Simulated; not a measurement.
NbSi2: input and output

input.yaml

```yaml
crystal:
  lattice:
    - [3.636106, 0.0, 0.0]
    - [-1.818053, 3.148963, 0.0]
    - [0.0, 0.0, 3.87376]
  atoms:
    - { symbol: Nb, position: [0.0, 0.0, 0.0] }
    - { symbol: Si, position: [0.3333, 0.6667, 0.5] }
    - { symbol: Si, position: [0.6666, 0.3333, 0.5] }
  symmetry: { tolerance: 0.0003 }
kpoints:
  mp_grid: { grid: [4, 4, 3], shift: [0, 0, 0] }
magnetization:
  spin_polarized: false
scf:
  occupations: { method: cold, width: 0.0415 }
hamiltonian:
  pseudopotentials: { kind: paw }
  xc: pbe0
basis:
  ecutwfc: 420
  fft_grid_basis: typed
output:
  forces: true
  stress: true
  eigenvalues: true
  bader: true
  populations: true
  elf: true
  write_potential: true
  volumetric_format: npy
  dos:
    e_range: [-12, 8]
    de: 0.05
    projected: { site_lists: { Nb: [Nb], Si: [Si] } }
```

Excerpt of what it printed:

```
SCF iter   1: F=—  Δρ=5.36e-3  dr2=1.25e-2
SCF iter   2: F=—  S|Δr|=    0.00e0  Δρ=3.18e-3  dr2=5.78e-3  defer=1
SCF iter   3: F=—  S|Δr|=    0.00e0  Δρ=5.08e-4  dr2=1.39e-4
SCF iter   4: F=—  S|Δr|=    0.00e0  Δρ=9.49e-5  dr2=3.43e-6
SCF iter   5: F=—  S|Δr|=    0.00e0  Δρ=1.60e-5  dr2=9.00e-8
SCF iter   6: F=—  S|Δr|=    0.00e0  Δρ=4.22e-6  dr2=3.77e-9
SCF iter   7: F=-5822.4432 eV  S|Δr|=    0.00e0  Δρ=7.23e-7  dr2=4.37e-10
SCF iter   1: F=—  Δρ=8.24e-3  dr2=4.75e-2
SCF iter   2: F=—  S|Δr|=    0.00e0  Δρ=3.70e-3  dr2=1.59e-2
SCF iter   3: F=—  S|Δr|=    0.00e0  Δρ=1.17e-3  dr2=1.24e-3
…
SCF iter   3: F=—  S|Δr|=    0.00e0  Δρ=3.92e-6  dr2=5.37e-6
SCF iter   4: F=—  S|Δr|=    0.00e0  Δρ=5.56e-5  dr2=1.63e-6
SCF iter   5: F=—  S|Δr|=    0.00e0  Δρ=4.52e-6  dr2=2.89e-7
SCF iter   6: F=—  S|Δr|=    0.00e0  Δρ=6.22e-7  dr2=2.84e-7
SCF iter   7: F=—  S|Δr|=    0.00e0  Δρ=1.76e-5  dr2=1.59e-7
SCF iter   8: F=—  S|Δr|=    0.00e0  Δρ=1.37e-6  dr2=4.45e-8
SCF iter   9: F=—  S|Δr|=    0.00e0  Δρ=9.53e-8  dr2=4.27e-8
SCF iter  10: F=—  S|Δr|=    0.00e0  Δρ=6.97e-6  dr2=2.46e-8
SCF iter  11: F=-5825.1640 eV  S|Δr|=    0.00e0  Δρ=2.87e-6  dr2=4.65e-9
hybrid outer 2: dexx = +3.059e-6 eV, tail = 1.40e-8 eV, Δε = 3.33e-3 eV (about 1.17e-4 eV left of the loop's levels)
Free energy (F): -5825.1640 eV
Frozen-core exchange: fock
Harris-Foulkes:  -5825.1640 eV  (|F-HF|=2.09e-9)
Internal energy: -5825.1604 eV  (E = F + TS)
E sigma→0 (E₀):  -5825.1628 eV
Entropy (-TS):   -0.0035 eV (-1.182 meV/atom)
Fermi energy:    15.1328 eV
--- Stress (GPa, compression-positive) ---
       28.1525       0.0000       0.0000
        0.0000      28.1525       0.0000
        0.0000       0.0000     -21.6569
  P = ⅓ Tr σ = 11.5494 GPa (115.494 kbar)
--- Löwdin populations: 3 sites ---
  site symbol       q [e]
     0     Nb     12.8982
     1     Si      3.9127
     2     Si      3.9127
  spilling = 0.0132 (of n_electrons = 21.0000)
```

Absolute energies hang on the potentials; compare differences alone.

Origin: a known structure type with other elements, at an estimated volume, so it need not be a known compound. Caveats: the exchange threshold is loose for a stress; the SCF threshold is loose for a stress; hybrid functional on a coarse k mesh.

Timing: the run behind this (3 atoms in its input) took 48 s of wall time on 2 threads (processor not recorded). The program was a development build.
